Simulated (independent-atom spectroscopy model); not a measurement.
Calculated for a thin film: kinematic factor at the mean atomic weight, Rutherford cross section in the laboratory frame with L'Ecuyer screening, area = atoms × cross section. Energy loss, isotope splitting and nuclear resonances are left out, resolution is ideal, and atoms about as light as the ion give no peak. Conditions: 2 MeV ⁷Li ions, scattering angle 160°.

Question: Which composition gives this spectrum?

```
energy (keV)  relative intensity
         844                13.2
        1086                 6.8
        1685               100.0
```

In this model the signal per atom, relative to the largest, is 0.0564 for the peak at 844, 0.102 for the peak at 1086, 1.00 for the peak at 1685.

A. Tb₂ScS₂
B. Tb₃Sc₂S₇
C. Tb₂Sc₄S₅
D. TbScS₃

Answer: B. Assignments: 844 S, 1086 Sc, 1685 Tb. Intensity over signal per atom gives S 13.2/0.0564 ≈ 230, Sc 6.8/0.102 ≈ 67, Tb 100.0/1.00 ≈ 100, in the ratio 7 : 2 : 3.
